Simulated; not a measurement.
## TiAl3-type CmSn3

Level of theory: DFT, PBEsol, scalar-relativistic, collinear spin; plane waves to 420 eV with PAW datasets, Γ-centred 10×10×10 mesh, 0.05 eV Gaussian smearing; PAW files: the program's generated set soft_2.

```
CELL_PARAMETERS angstrom
-2.25525 2.25525 4.92959
2.25525 -2.25525 4.92959
2.25525 2.25525 -4.92959
ATOMIC_POSITIONS crystal
Cm 0.00000 0.00000 0.00000
Sn 0.50000 0.50000 0.00000
Sn 0.75000 0.25000 0.50000
Sn 0.25000 0.75000 0.50000
```

The start was a prototype's sites filled with these elements, not a measured cell.

Magnetic state: ferromagnetic, site spin moments Cm 6.61 μB.

Q: Which orbitals carry the states at the Fermi level, and how many states are there?

A: Within 0.1 eV of it: Sn 5p 42 %, Cm 5f 25 %, Cm 6d 21 % (shares among the projected shells; no valence p shell of Cm is among them). The density of states at the Fermi level is about 3.5 states/eV per cell, averaged over 0.3 eV.

Density of states (tetrahedra, averaged over 0.4 eV; states/eV per cell of 4 atoms; energy in eV from the Fermi level; projections on Löwdin-orthogonalised atomic orbitals, summed over sites):

```
    E  total  Sn 5p  Cm 5f up  Cm 5f down  Sn 5s  Cm 6d up
-7.65    1.2    0.3       0.0         0.0    0.7       0.1
-7.25    1.3    0.2       0.0         0.0    0.8       0.1
-6.85    1.7    0.3       0.0         0.0    1.0       0.1
-6.45    1.6    0.3       0.0         0.0    1.0       0.1
-6.05    1.5    0.2       0.0         0.0    1.0       0.1
-5.65    0.7    0.1       0.0         0.0    0.5       0.0
-5.25    0.3    0.0       0.0         0.0    0.2       0.0
-4.85    0.3    0.1       0.0         0.0    0.1       0.0
-4.45    0.7    0.5       0.0         0.0    0.1       0.0
-4.05    1.6    1.0       0.1         0.0    0.1       0.1
-3.65    2.0    1.2       0.2         0.0    0.2       0.1
-3.25    2.6    1.2       0.9         0.0    0.2       0.1
-2.85   16.2    1.4      14.2         0.0    0.1       0.2
-2.45    4.1    1.9       1.3         0.0    0.2       0.3
-2.05    2.9    1.7       0.3         0.0    0.2       0.4
-1.65    2.4    1.3       0.1         0.0    0.2       0.3
-1.25    2.3    1.2       0.1         0.1    0.2       0.4
-0.85    1.8    0.9       0.0         0.1    0.2       0.2
-0.45    1.8    0.8       0.0         0.2    0.2       0.2
-0.05    3.2    1.3       0.0         0.7    0.3       0.4
 0.35    4.0    1.3       0.0         1.7    0.2       0.3
 0.75   11.8    1.0       0.0         9.8    0.2       0.4
 1.15    4.7    1.0       0.0         2.6    0.3       0.4
 1.55    3.3    1.2       0.0         0.9    0.3       0.4
 1.95    2.9    1.1       0.0         0.4    0.2       0.5
 2.35    2.7    1.0       0.0         0.2    0.2       0.7
 2.75    2.8    1.0       0.0         0.1    0.2       0.6
 3.15    2.9    1.1       0.0         0.1    0.2       0.5
 3.55    2.4    0.9       0.0         0.1    0.2       0.4
 3.95    3.0    1.1       0.0         0.0    0.2       0.6
 4.35    3.3    1.3       0.0         0.0    0.2       0.7
 4.75    3.6    1.4       0.0         0.0    0.3       0.6
 5.15    3.6    1.5       0.0         0.0    0.2       0.4
 5.55    3.6    1.6       0.0         0.0    0.2       0.3
 5.95    3.1    1.5       0.0         0.0    0.1       0.3
```

Without a U the 5f levels of Cm lie too near the Fermi level, so their share of the states there, and what hangs on it, is overstated. Scalar-relativistic only: spin–orbit splittings of the heavy atoms' levels are missing. Site moments are of spin, integrated over atomic spheres. No antiparallel order was tried.

Timing: the run behind this (4 atoms in its input, 2 SCF iterations) needed 81 s (wall time) on 4 threads (processor not recorded). The program was a development build.
